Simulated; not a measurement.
Ti2CF2:
```yaml
crystal:
  lattice:
    - [3.05501, 0.00000, 0.00000]
    - [-1.52751, 2.64572, 0.00000]
    - [0.00000, 0.00000, 36.00000]
  atoms:
    - { symbol: F, position: [0.33333, 0.66667, 0.43364] }
    - { symbol: Ti, position: [0.66667, 0.33333, 0.46843] }
    - { symbol: C, position: [0.00000, 0.00000, 0.50000] }
    - { symbol: Ti, position: [0.33333, 0.66667, 0.53157] }
    - { symbol: F, position: [0.66667, 0.33333, 0.56636] }
```
Free-standing layer in the xy plane with vacuum along z and no interaction between images.

Relaxed with PBE. Special points in fractions of this cell's reciprocal vectors: Γ (0.000, 0.000, 0.000); M (0.500, 0.000, 0.000); K (0.333, 0.333, 0.000).

**Question.** List the band energies nearest the Fermi level at these points for the unnamed program at the PBE level (PAW).

**Answer.** In eV from the Fermi level; about four levels below and three above (degenerate sets whole), none deeper than 8.9 eV; points with the same levels are listed once.

```csv
k,below,above
Γ,-2.66 -2.66 -0.06 -0.06,0.24 1.57 1.57
M,-4.70 -3.42 -2.97 -1.75,1.56 1.87 2.14
K,-6.59 -6.59 -4.39 -4.39 -3.43,0.40 0.96 0.96
```

Space group P-3m1 (M2XT2 MXene (fcc sites)-type). The layer was typed in or built on a layer type; whether it exists free-standing was not checked. The PBE relaxation kept the symmetry of its start; whether a distortion lowers the energy is not shown. The run is not spin-polarised. Without spin polarisation and U, an open-shell compound can come out a false metal.

Potentials: the later of the program's two PAW sets.
